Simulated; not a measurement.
CeHg:
```yaml
crystal:
  lattice:
    - [3.84386, 0.00000, 0.00000]
    - [0.00000, 3.84386, 0.00000]
    - [0.00000, 0.00000, 3.84386]
  atoms:
    - { symbol: Ce, position: [0.00000, 0.00000, 0.00000] }
    - { symbol: Hg, position: [0.50000, 0.50000, 0.50000] }
```

Relaxed with r²SCAN. The run started spin-polarised and ended ferromagnetic.

Which orbitals make up the states near the Fermi level in r²SCAN in a plane-wave PAW code?

Within 0.5 eV of the Fermi level: Ce 4f 63 %, Ce 5d 28 %, outside the projected shells 6 %. Projections are on Löwdin-orthogonalised atomic valence shells; empty p or d shells of many metals are not among them.

Tabulate the density of states.

States/eV per cell of 2 atoms, in 0.25 eV bins, energy from the Fermi level.

```csv
E (eV),total,Hg 5d,Ce 4f,Ce 5d
-7.85,9.31,8.87,0.02,0.28
-7.60,24.57,23.86,0.04,0.45
-7.35,4.99,4.86,0.00,0.04
-7.10,1.26,1.15,0.00,0.00
-6.85,0.16,0.00,0.00,0.00
-6.60,0.22,0.01,0.00,0.00
-6.35,0.28,0.01,0.00,0.01
-6.10,0.35,0.01,0.00,0.02
-5.85,0.45,0.01,0.00,0.03
-5.60,0.59,0.02,0.00,0.06
-5.35,0.85,0.03,0.00,0.13
-5.10,1.74,0.10,0.01,0.42
-4.85,2.18,0.14,0.02,0.63
-4.60,0.54,0.02,0.01,0.20
-4.35,0.25,0.01,0.01,0.10
-4.10,0.13,0.00,0.00,0.05
-3.85,0.07,0.00,0.00,0.03
-3.60,0.04,0.00,0.00,0.01
-3.35,0.02,0.00,0.00,0.00
-3.10,0.00,0.00,0.00,0.00
-2.85,0.03,0.00,0.00,0.01
-2.60,0.08,0.00,0.00,0.03
-2.35,0.17,0.00,0.00,0.07
-2.10,0.35,0.00,0.00,0.19
-1.85,0.63,0.01,0.01,0.38
-1.60,0.96,0.01,0.03,0.59
-1.35,1.45,0.02,0.06,0.86
-1.10,1.90,0.03,0.14,1.07
-0.85,2.00,0.03,0.41,0.96
-0.60,4.21,0.03,2.87,0.83
-0.35,2.01,0.03,0.78,0.85
-0.10,2.66,0.06,0.34,1.87
0.15,4.55,0.03,2.89,1.21
0.40,9.52,0.05,7.63,1.40
0.65,1.95,0.03,0.82,0.96
0.90,2.58,0.02,1.35,1.04
```

Space group Pm-3m (CsCl type). The first step of the workflow began from a Materials Project structure, measured or hypothetical; the Crystallography Open Database files this formula in space group No. 221, but the cells were not matched. Its standing as an ambient phase is unchecked. Symmetry was held in the r²SCAN relaxation; whether a distortion lowers the energy is not shown. The final state is ferromagnetic, the only order run, not a proven ground state. The cell computed holds one magnetic atom, so no antiferromagnetic order was within reach. Caveat: open 4f shells can settle in a state that is not the lowest. Other orbital occupations within this spin state were not tried. No Hubbard U is applied. Spin–orbit coupling is left out wherever it is not named.

Potentials: the later of the program's two PAW sets.
